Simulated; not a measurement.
## KCuBr3, settings compared

Launch command:

```bash
dft run input.yaml --threads 1 --pin off --max-ram 2560MiB --backend cpu --events-out ev --progress --plain --runs-dir out
```

The input file (plane waves):

```yaml
crystal:
  lattice:
    - [3.795437, 6.573888, 0.0]
    - [-3.795437, 6.573888, 0.0]
    - [0.0, 0.0, 6.495787]
  atoms:
    - { symbol: Cu, position: [0.0, 0.0, 0.0] }
    - { symbol: Cu, position: [0.0, 0.0, 0.5] }
    - { symbol: Br, position: [0.153, 0.153, 0.25] }
    - { symbol: Br, position: [0.847, 0.306, 0.75] }
    - { symbol: Br, position: [0.694, 0.153, 0.25] }
    - { symbol: Br, position: [0.847, 0.847, 0.75] }
    - { symbol: Br, position: [0.153, 0.694, 0.25] }
    - { symbol: Br, position: [0.306, 0.847, 0.75] }
    - { symbol: K, position: [0.3333, 0.3334, 0.75] }
    - { symbol: K, position: [0.6666, 0.6667, 0.25] }
  symmetry: { tolerance: 0.0003 }
kpoints:
  mp_grid: { grid: [3, 3, 3], shift: [0, 0, 0] }
magnetization:
  spin_polarized: false
scf:
  occupations: { method: fermi_dirac }
hamiltonian:
  pseudopotentials: { kind: paw }
  xc: pbe
basis:
  ecutwfc: 420
output:
  forces: true
  stress: true
  eigenvalues: true
```

Origin of the cell: a known structure type with other elements, at an estimated volume, so it need not be a known compound.

The smearing width isn't typed, so it takes its default of 0.1 eV.

Output of this run (shortened):

```
Warning: the atoms were moved onto the symmetric positions of the space group found under crystal.symmetry.tolerance 3.0e-4 (fractional; no operation is sought that the atoms, as they stand i […]
Pseudopotentials: kind: paw
Pseudopotential: Cu, paw, valence charge 19, recommended cutoff 420 eV (normal), Cu.paw
Pseudopotential: Br, paw, valence charge 7, recommended cutoff 420 eV (normal), Br.paw
Pseudopotential: K, paw, valence charge 9, recommended cutoff 420 eV (normal), K.paw
Functional definition: PBE
  exchange = pbe_x(kappa = kappa, mu = beta*pi^2/3)
  correlation = pbe_c(beta = beta)
Crystal: 10 atoms, lattice volume = 324.150 Å³
Basis set: ecut = 420 eV, 6321 PW (Γ), exchange–correlation on 108×108×90 points (8 copies of the dense FFT grid, shifted against one another)
Bands: 59, of which v1, the nominal top of the filled ones, is band 49 counted from 1 (48 counted from 0)
Symmetry: 24 space group operations
[… 8 lines left out …]
Initial density: superposition of atomic densities (neutral atoms: chi_scale 0, normalization atom), corrected by the library's trained network
Functional: x = pbe(κ = 0.804, μ = 0.219515), c = pbe(β = 0.066725)
SCF iter   1: F=—  HF=-33033.274474 eV  Δρ=2.30e-3  dr2=1.22e-2  defer=11
SCF iter   2: F=—  HF=-33033.285216 eV  Δρ=1.33e-3  dr2=1.82e-2  defer=18
SCF iter   3: F=—  HF=-33033.281953 eV  Δρ=1.76e-3  dr2=8.03e-3  defer=18
SCF iter   4: F=—  HF=-33033.281383 eV  Δρ=1.26e-3  dr2=5.09e-3  defer=18
SCF iter   5: F=—  HF=-33033.281278 eV  Δρ=1.06e-3  dr2=2.20e-3  defer=18
SCF iter   6: F=—  HF=-33033.280924 eV  Δρ=4.12e-4  dr2=3.53e-4  defer=18
SCF iter   7: F=—  HF=-33033.280898 eV  Δρ=1.31e-4  dr2=1.44e-4  defer=18
SCF iter   8: F=—  HF=-33033.280881 eV  Δρ=1.29e-5  dr2=9.44e-7  defer=18
SCF iter   9: F=—  HF=-33033.280787 eV  Δρ=4.00e-6  dr2=1.01e-7  defer=18
SCF iter  10: F=-33033.280787 eV  HF=-33033.280787 eV  Δρ=9.25e-7  dr2=2.24e-9
SCF 1 converged in 10 iterations: F = -33033.280787 eV  dr2 = 2.24e-9
SCF converged after 10 iterations
Free energy (F): -33033.280787 eV
Harris-Foulkes:  -33033.280787 eV  (|F-HF|=7.71e-10)
Internal energy: -33032.960541 eV  (E = F + TS)
E sigma→0 (E₀):  -33033.120664 eV
Entropy (-TS):   -0.320246 eV (-32.025 meV/atom)
Fermi energy:    2.930570 eV
--- Per-component energies (eV) ---
  E_band       = -1550.025003
  E_kinetic    = 1899.264145
  E_local      = -18228.027115  (includes V_loc(G=0)·N_el)
  E_nonlocal   = 1240.535955
  E_hartree    = 7881.063397
  E_xc         = -2029.695817
  E_vxc        = -1173.380374  (∫ρ·V_xc dr)
  E_paw        = -18380.289603  (= ΣΔE_a)
  E_vpaw       = -1050.546224  (= ΣTr[D̂ρ^β])
  E_aug_tail   = 0.000443  (compensation charges beyond the density's cutoff)
  E_ewald      = -5415.811946
  E_smearing   = -0.320246  (= −TS)
  Σ components = -33033.280787   (vs F -33033.280787, Δ=0.00e0)
--- Forces (eV/Å), atoms counted from 1 ---
  atom   1  Cu    -0.000000     0.000000     0.000000
  atom   2  Cu    -0.000000     0.000000     0.000000
  atom   3  Br    -0.000000     0.352677     0.000000
[… 2 lines left out …]
  atom   6  Br     0.000000    -0.352677     0.000000
  atom   7  Br     0.305427    -0.176338     0.000000
  atom   8  Br     0.305427     0.176338     0.000000
  atom   9  K      0.000000    -0.000000     0.000000
  atom  10  K      0.000000     0.000000     0.000000
  max |Σ_I F_I| component: 8.34e-17 eV/Å
--- Stress (GPa, compression-positive) ---
       -0.401904      -0.000000       0.000000
       -0.000000      -0.401904       0.000000
        0.000000       0.000000      -0.356304
  P = ⅓ Tr σ = -0.3867 GPa (-3.867 kbar)
```

The same input was run again with these changes:

1. `basis.ecutwfc` 420 → "400 eV"; `magnetization` { spin_polarized: false } → { spin_polarized: true } (starts: random); typed moments: Cu1 1, Cu2 0.5, Br3 -1, Br4 -0.5, Br5 2, Br6 -4, Br7 1, Br8 2, K9 4, K10 -4
2. `hamiltonian.hubbard` default → { sites: [{ species: Cu, l: d, u_eff: 1.0 }], double_counting: amf }
3. `basis.xc_grid` default → 1
4. `hamiltonian.xc` pbe → r2scan

```
 run        end  SCF iterations  P (GPa)  max force component (eV/Å)  moment (μB)  ΔE(σ→0) (meV/atom)
base  converged              10    -0.39                       0.353            –                   0
   1  converged              28    -0.31                       0.341         1.56               -4.33
   2  converged              13    -0.39                       0.352            –                   –
   3  converged              10    -0.39                       0.353            –               -0.04
   4  converged              11    -1.26                       0.276            –                   –
```

Energies are compared only where functional, datasets, charge and starting cell are the same.

Caveats of the base run: no moments, though an odd count or open d shells may carry them; the k mesh is coarse if the cell is a metal.

Run 1: a starting moment was lost; one start, so the magnetic state may not be the lowest; the cutoff lies below the datasets' advice.
Run 4: the cutoff lies below the datasets' advice.

Time of the base run: 11 s on 1 thread of Arm Neoverse V1, with other jobs on the host, peak memory 0.53 GiB, from the program's own first density.
